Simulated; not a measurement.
ZnS: a form to analyse

```yaml
crystal:
  lattice:
    - [0.00000, 2.52031, 2.52031]
    - [2.52031, 0.00000, 2.52031]
    - [2.52031, 2.52031, 0.00000]
  atoms:
    - { symbol: Zn, position: [0.00000, 0.00000, 0.00000] }
    - { symbol: S, position: [0.50000, 0.50000, 0.50000] }
```

Problem. Compute the reciprocal basis b1, b2, b3 (a_i·b_j = 2π δ_ij).

Solution. rows in 1/Å:
```
-1.2465   1.2465   1.2465
 1.2465  -1.2465   1.2465
 1.2465   1.2465  -1.2465
```

Zone volume 7.747 Å⁻³.

Problem. Reduce the Γ-centred 15×15×15 Monkhorst–Pack mesh by symmetry and time reversal: how many points are left?

Solution. 120 of 3375.

Relaxed structure: r2SCAN+D4, not spin-polarised. This is a model phase: the elements were set into a structure type, and it need not exist. By spglib and pymatgen, symprec 0.01 Å.
